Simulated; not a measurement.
**A decomposition energy, worked out: ZrBr5**

Theory: DFT PBE, scalar-relativistic, plane waves, PAW. Settings: cutoff 420 eV, Γ-centred meshes spaced at most about 0.3 Å⁻¹, and about 0.25 Å⁻¹ or finer for metals (2π included), Gaussian smearing. Spin is collinear in cells that carry moments; the others ran without spin or lost their moments.

Formation energies are uncorrected and refer to the elements' standard structures at the same level. The references include crystalline Br.

Temperature and zero-point effects are left out. No dispersion correction is applied, so the spacing and binding between layers, chains or molecules are poorly described (ZrBr5 P-62m, ZrBr4 Pa-3). The reference form of Br is held partly by dispersion forces, which this level lacks. Another magnetic order may lie lower.

A trial structure of ZrBr5 (reached from: LiMg5 type (P-62m); relaxed: space group P-62m (No. 189), a = 9.005 Å, c = 3.282 Å) has a formation energy of -0.824 eV/atom. At its composition the lowest mixture among the elements and 3 reference phases computed alike (others may be missing) consists of these:

| phase | source | ΔE_f (eV/atom) |
| --- | --- | --- |
| Br2 (solid) | element | 0.000 |
| ZrBr4 (Pa-3) | Materials Project | -1.385 |

Question: Write the balanced decomposition and find its energy per atom, per formula unit and per mole of formula units.

Answer: Balancing Zr and Br gives 2 ZrBr5 → Br2 + 2 ZrBr4. The left side holds 12 atoms, and the products take 2/12 (Br2) and 10/12 (ZrBr4) of them. The mixture therefore lies at 2/12 × (0.000) + 10/12 × (-1.385) = -1.154 eV/atom. The reaction energy is -1.154 − (-0.824) = -0.330 eV/atom. Times 6 atoms that is -1.980 eV per ZrBr5, and times 96.485 it is -191 kJ per mole of ZrBr5. Decomposition is downhill, so the trial structure is unstable against this mixture.
